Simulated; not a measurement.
The relaxation started from an entry of Materials Project.

One stationary structure of ScGePt. Space group Pnma (No. 62). Calculation: r2SCAN (plane waves to 500 eV, PAW, scalar-relativistic).

```cif
data_Ge4Pt4Sc4
_chemical_formula_sum 'Sc4 Ge4 Pt4'
_space_group_name_H-M_alt 'P 1'
_space_group_IT_number 1
_cell_length_a 6.64036
_cell_length_b 4.22029
_cell_length_c 7.43269
_cell_angle_alpha 90.000
_cell_angle_beta 90.000
_cell_angle_gamma 90.000
loop_
_space_group_symop_operation_xyz
  'x, y, z'
loop_
_atom_site_label
_atom_site_type_symbol
_atom_site_fract_x
_atom_site_fract_y
_atom_site_fract_z
_atom_site_occupancy
Sc1 Sc 0.99830 0.25000 0.70365 1
Sc2 Sc 0.00170 0.75000 0.29635 1
Sc3 Sc 0.50170 0.75000 0.20365 1
Sc4 Sc 0.49830 0.25000 0.79635 1
Ge1 Ge 0.30558 0.25000 0.40691 1
Ge2 Ge 0.69442 0.75000 0.59309 1
Ge3 Ge 0.19442 0.75000 0.90691 1
Ge4 Ge 0.80558 0.25000 0.09309 1
Pt1 Pt 0.20532 0.25000 0.08294 1
Pt2 Pt 0.79468 0.75000 0.91706 1
Pt3 Pt 0.29468 0.75000 0.58294 1
Pt4 Pt 0.70532 0.25000 0.41706 1
```

```yaml
volume_per_atom: 17.36 Å³
band_gap: no gap (metallic)
Density of states at the Fermi level: about 0.29 states/eV/atom (0.05 eV Fermi–Dirac broadening, 6×9×5 k-mesh)
shortest_distances: Ge–Pt 2.48 Å; Pt–Sc 2.88 Å; Ge–Sc 2.90 Å; Sc–Sc 3.39 Å
k-mesh: 6×9×5
```

Band energies at high-symmetry points (eV from the Fermi level; labels of this space group; no spin-orbit coupling), from −5 eV up to 3.0 eV:

```json
[
 {"point": "Γ", "energies": "-4.94 -4.90 -4.59 -4.37 -4.20 -4.14 -4.13 -4.05 -4.05 -4.02 -3.51 -3.46 -3.45 -3.14 -3.06 -3.03 -1.49 -1.49 -1.40 -0.87 -0.61 -0.24 0.73 0.76 1.06 1.46 1.66 1.91 1.93 1.99 2.05 2.08 2.24 2.55 2.77 2.80 2.89 2.98"},
 {"point": "X", "energies": "-4.92 -4.92 -4.51 -4.51 -4.02 -4.02 -3.88 -3.88 -3.69 -3.69 -3.46 -3.46 -3.27 -3.27 -1.78 -1.78 -0.89 -0.89 0.31 0.31 0.73 0.73 0.79 0.79 0.87 0.87 1.57 1.57 1.92 1.92 2.32 2.32 2.37 2.37 2.57 2.57"},
 {"point": "S", "energies": "-4.91 -4.91 -4.91 -4.91 -4.50 -4.50 -4.50 -4.50 -3.88 -3.88 -3.88 -3.88 -3.62 -3.62 -3.62 -3.62 -3.08 -3.08 -3.08 -3.08 -1.90 -1.90 -1.90 -1.90 -0.08 -0.08 -0.08 -0.08 0.95 0.95 0.95 0.95 2.32 2.32 2.32 2.32 2.85 2.85 2.85 2.85"},
 {"point": "Y", "energies": "-4.97 -4.97 -4.74 -4.74 -4.53 -4.53 -4.14 -4.14 -3.93 -3.93 -3.89 -3.89 -3.72 -3.72 -3.67 -3.67 -3.20 -3.20 -2.89 -2.89 -2.31 -2.31 -1.62 -1.62 -1.20 -1.20 -0.53 -0.53 1.37 1.37 1.60 1.60 2.04 2.04 2.12 2.12 2.18 2.18 2.87 2.87"},
 {"point": "Z", "energies": "-4.94 -4.94 -4.63 -4.63 -4.16 -4.16 -4.01 -4.01 -3.49 -3.49 -3.37 -3.37 -2.93 -2.93 -1.91 -1.91 -1.06 -1.06 -0.92 -0.92 0.00 0.00 0.41 0.41 1.01 1.01 1.68 1.68 2.01 2.01 2.38 2.38 2.77 2.77 2.89 2.89"},
 {"point": "U", "energies": "-4.85 -4.85 -4.03 -4.03 -3.62 -3.62 -3.58 -3.58 -3.55 -3.55 -2.19 -2.19 -1.89 -1.89 -0.97 -0.97 -0.93 -0.93 0.27 0.27 0.71 0.71 1.24 1.24 1.58 1.58 1.98 1.98 2.49 2.49 2.59 2.59 2.98 2.98 2.98 2.98"},
 {"point": "R", "energies": "-4.88 -4.88 -4.88 -4.88 -4.47 -4.47 -4.47 -4.47 -3.85 -3.85 -3.85 -3.85 -3.76 -3.76 -3.76 -3.76 -3.16 -3.16 -3.16 -3.16 -1.68 -1.68 -1.68 -1.68 -0.03 -0.03 -0.03 -0.03 1.09 1.09 1.09 1.09 2.25 2.25 2.25 2.25 2.75 2.75 2.75 2.75"},
 {"point": "T", "energies": "-4.97 -4.97 -4.76 -4.76 -4.65 -4.65 -4.23 -4.23 -3.93 -3.93 -3.93 -3.93 -3.88 -3.88 -3.54 -3.54 -3.21 -3.21 -2.91 -2.91 -2.00 -2.00 -1.61 -1.61 -1.08 -1.08 -0.61 -0.61 0.93 0.93 1.53 1.53 2.17 2.17 2.28 2.28 2.34 2.34 2.82 2.82"}
]
```

No spin polarisation in the result.

The run could not lose the symmetry of its start.
